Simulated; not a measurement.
This input for AcOsSi3 (space group I4mm, from a cell of LaSi3Os) was spoiled on purpose:

```yaml
crystal:
  lattice:
    - [-2.1883428568, 2.1883428568, 5.0410204269]
    - [2.1883428568, -2.1883428568, 5.0410204269]
    - [2.1883428568, 2.1883428568, -5.0410204269]
  Atoms:
    - { symbol: Ac, position: [1.0016687139, 1.0016687139, 0.0] }
    - { symbol: Os, position: [0.655433806, 0.655433806, 0.0] }
    - { symbol: Si, position: [0.4171428568, 0.4171428568, 0.0] }
    - { symbol: Si, position: [0.2598768115, 0.7598768115, 0.5] }
    - { symbol: Si, position: [0.7598768115, 0.2598768115, 0.5] }
basis:
  ecutwfc: 600
  ecutrho_ratio: 5
kpoints:
  mp_grid: { grid: [10, 10, 10] }
hamiltonian:
  xc: pbe
scf:
  occupations: { method: gaussian, width: 0.05 }
  max_iter: 80
output:
  forces: true
  stress: true
```

Launched as:
```sh
dft run input.yaml --threads 4 --pin off --max-ram 6144MiB --backend cpu --events-out ev --progress --plain --runs-dir out
```

What is wrong with it?

A misspelt key. Against the sound input: crystal.atoms: "atoms" → "Atoms" (the cap on iterations is only a precaution).

What the program printed:

```
Error: YAML parse error: error: line 6 column 3: unknown field `Atoms`, expected one of checkpoint, saddle_side, structure_sha256, lattice, periodic, space_group, setting, atoms, reduce_to_primitive, conventional_axes, supercell, defects, symmetry, host
```

The input was refused before any iteration.  The run before the change (PBE, 600 eV, 10×10×10 mesh) gave:

| run | P (GPa) | gap on the mesh (eV) | cell moment (μB) | largest force component (eV/Å) |
| --- | --- | --- | --- | --- |
| sound | 0.0 | metal | – | 0.009 |

This is a trial structure made by placing the elements on a prototype's sites, so it needn't be the stable form.

Of that run: The cell is a metal with an odd number of electrons, and spin polarisation wasn't tried.
